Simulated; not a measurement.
SiGe3:
```xyz
4
Lattice="3.9665 0.0000 0.0000 0.0000 3.9665 0.0000 0.0000 0.0000 5.5942" Properties=species:S:1:pos:R:3 pbc="T T T"
Si     0.0000     0.0000     0.0000
Ge     1.9833     0.0000     1.3655
Ge     1.9833     1.9833     2.7971
Ge     0.0000     1.9833     4.2287
```

PBEsol in a plane-wave PAW code gives a gap of 0.22 eV without spin–orbit coupling, maximum at Γ, minimum at R.

**Question.** What happens when spin–orbit coupling is switched on?

**Answer.** The gap decreases by 0.08 eV, to 0.14 eV; maximum at Γ, minimum at R.

**Question.** Give the electron effective mass with spin–orbit coupling.

**Answer.** 0.069, 0.099, 0.20 mₑ (principal values).

**Question.** Give the hole effective mass with spin–orbit coupling.

**Answer.** 0.060, 0.060, 0.21 mₑ (principal values).

Space group P-4m2. The start of the workflow was typed in or built on a structure type; neither database checked (COD, Materials Project) lists it. Whether it is the stable phase at ambient conditions was not checked. The cell was relaxed with PBEsol under the symmetry of its start; of distortions, only those at the zone centre were tested.

Potentials: the earlier of the program's two PAW sets. The files were generated under PBE; for other functionals the program regenerates the frozen cores, and for LDA and PBEsol the local potential too.
